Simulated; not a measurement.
Method: PBEsol, scalar-relativistic; collinear spin; PAW, 420 eV, 12×12×12 k-mesh, Gaussian smearing of 0.05 eV. The datasets are the program's generated set soft_2.

A crystal of composition XRu3, relaxed at this level of theory, gives this pattern between 10° and 80°.

Cu Kα1 powder pattern (kinematic, no thermal factors).
2θ (°) (relative intensity): 22.48 (5), 24.89 (16), 31.55 (4), 39.09 (100), 40.96 (5), 45.23 (33), 45.88 (16), 51.07 (3), 52.31 (5), 56.75 (2), 62.65 (3), 63.17 (1), 65.88 (11), 66.39 (21), 70.57 (1), 71.59 (1), 79.35 (25)

Q: Which lattice and cell does the pattern come from?

A: Tetragonal, space group I4/mmm (No. 139), a = 4.007 Å, b = 4.007 Å, c = 7.906 Å, α = 90.00°, β = 90.00°, γ = 90.00°. The line positions fix the lattice at most, not the space group, and lines under 1 % of the strongest aren't listed; this is the group of the computed cell.

A compound XRu3 has these computed properties.

```
Band gap                                              : zero (metallic)
Density of states at the Fermi level                  : 1.2 states/(eV·atom)
Magnetic state                                        : non-magnetic (the starting moments died out)
Site spin moments                                     : none
f electrons (orthogonalised atomic orbitals)          : X 1.82
Formation energy from the elements (0 K, uncorrected) : -0.20 eV/atom
```

Sites: X on 2a, Ru on 2b, Ru on 4d.

Q: Which element is X?
A. Pa
B. Th
C. Bi
D. Ac

A: A. X is Pa, so the compound is PaRu3.

The structure was built from a prototype; whether the compound forms in it isn't claimed.

For elements this heavy, spin–orbit coupling would shift levels and gaps; it isn't included here. The run wasn't fully tested for a lower electronic state. The starting moments died out; a magnetic state reached from other starts isn't excluded.

The run behind this (4 atoms in its input, 2 SCF iterations) took 39 s on 4 threads (processor not recorded). The program was a development build.
